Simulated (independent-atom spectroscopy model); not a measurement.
X-ray reflectivity of Fe / MgO

Calculated: specular X-ray reflectivity by Parratt recursion with Névot-Croce roughness and Henke factors; no beam divergence or background; θ is the grazing angle of incidence, not 2θ. Photon energy 10000 eV; layers from the top.

```tsv
layer	density (g/cm³)	thickness (nm)	roughness of its top (nm)
Fe	7.32	3.33	0.2
MgO	3.58	substrate	0.23
```

(θ (°), log₁₀ R): (0.100, -0.03), (0.150, -0.04), (0.200, -0.08), (0.250, -0.58), (0.300, -0.88), (0.350, -1.09), (0.400, -1.28), (0.450, -1.45), (0.500, -1.61), (0.550, -1.77), (0.600, -1.93), (0.650, -2.09), (0.700, -2.26), (0.750, -2.44), (0.800, -2.63), (0.850, -2.83), (0.900, -3.05), (0.950, -3.29), (1.000, -3.54), (1.050, -3.80), (1.100, -3.99), (1.150, -4.07), (1.200, -4.04), (1.250, -3.97), (1.300, -3.90), (1.350, -3.85), (1.400, -3.82), (1.450, -3.81), (1.500, -3.82), (1.550, -3.84), (1.600, -3.88), (1.650, -3.94), (1.700, -4.01), (1.750, -4.10), (1.800, -4.21), (1.850, -4.33), (1.900, -4.47), (1.950, -4.63), (2.000, -4.81), (2.050, -5.00)

The reflectivity stays below one half from 0.25° on. Away from its ends the grid shows 1 minimum deeper than 0.02 in log₁₀ R, and log₁₀ R is -5.0 at 2.05°.
